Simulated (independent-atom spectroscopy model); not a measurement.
## X-ray reflectivity of Si₃N₄ / GaN

Calculated: specular X-ray reflectivity by Parratt recursion with Névot-Croce roughness and Henke factors; no beam divergence or background; θ is the grazing angle of incidence, not 2θ. Photon energy 10000 eV; layers from the top.

| layer | density (g/cm³) | thickness (nm) | roughness of its top (nm) |
| --- | --- | --- | --- |
| Si₃N₄ | 2.74 | 19.3 | 0.22 |
| GaN | 6.15 | substrate | 0.94 |

(θ (°), log₁₀ R): (0.090, 0.00), (0.130, -0.01), (0.170, -0.01), (0.210, -0.05), (0.250, -0.09), (0.290, -0.88), (0.330, -2.56), (0.370, -1.99), (0.410, -1.83), (0.450, -2.24), (0.490, -3.60), (0.530, -2.95), (0.570, -2.63), (0.610, -2.83), (0.650, -3.55), (0.690, -3.80), (0.730, -3.29), (0.770, -3.29), (0.810, -3.68), (0.850, -4.21), (0.890, -3.89), (0.930, -3.74), (0.970, -3.90), (1.010, -4.28), (1.050, -4.35), (1.090, -4.18), (1.130, -4.20), (1.170, -4.41), (1.210, -4.60), (1.250, -4.55), (1.290, -4.51), (1.330, -4.60), (1.370, -4.76), (1.410, -4.82), (1.450, -4.81), (1.490, -4.84), (1.530, -4.94), (1.570, -5.02), (1.610, -5.05), (1.650, -5.08), (1.690, -5.13), (1.730, -5.20), (1.770, -5.26), (1.810, -5.29), (1.850, -5.33), (1.890, -5.39), (1.930, -5.44), (1.970, -5.48), (2.010, -5.52), (2.050, -5.57), (2.090, -5.62), (2.130, -5.66), (2.170, -5.70), (2.210, -5.75), (2.250, -5.79), (2.290, -5.83), (2.330, -5.88), (2.370, -5.92), (2.410, -5.96), (2.450, -6.00)

The reflectivity stays below one half from 0.29° on. Away from its ends the grid shows 6 minima deeper than 0.02 in log₁₀ R, and log₁₀ R is -6.0 at 2.45°.
